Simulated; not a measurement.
KNdTe$_{2}$:
```
KNdTe2
1.0
    2.28218     1.31762     8.04133
   -2.28218     1.31762     8.04133
    0.00000    -2.63523     8.04133
Nd Te K
1 2 1
Direct
  0.00000   0.00000   0.00000
  0.26234   0.26234   0.26234
  0.73766   0.73766   0.73766
  0.50000   0.50000   0.50000
```
The run is spin-polarised, in the one order tried: ferromagnetic.

Relaxed with PBEsol. Signs of the starting moments, in the order of the atoms: + 0 0 0.

### Question
Give charges and volumes of the independent atoms from Bader basins, the unnamed program at the PBEsol level (PAW).

### Answer


| atom | Bader charge (e) | Bader volume (Å³) |
|---|---|---|
| Nd1 | +1.52 | 21.9 |
| Te2 | -1.15 | 50.2 |
| K4 | +0.77 | 22.8 |

Space group R-3m. The workflow started from an entry of the Crystallography Open Database (COD). Its standing as an ambient phase is unchecked. Symmetry was held in the PBEsol relaxation; its stability against distortions is not shown here. Magnetic state: ferromagnetic, the only order run, not a proven ground state. The cell computed holds one magnetic atom, so no antiferromagnetic order was within reach. The 4f shell is in the valence, and the state reached may lie above the lowest one. No Hubbard U is applied. Scalar-relativistic: spin–orbit coupling is off unless named, which matters more the heavier the elements.

Potentials: the later of the program's two PAW sets.
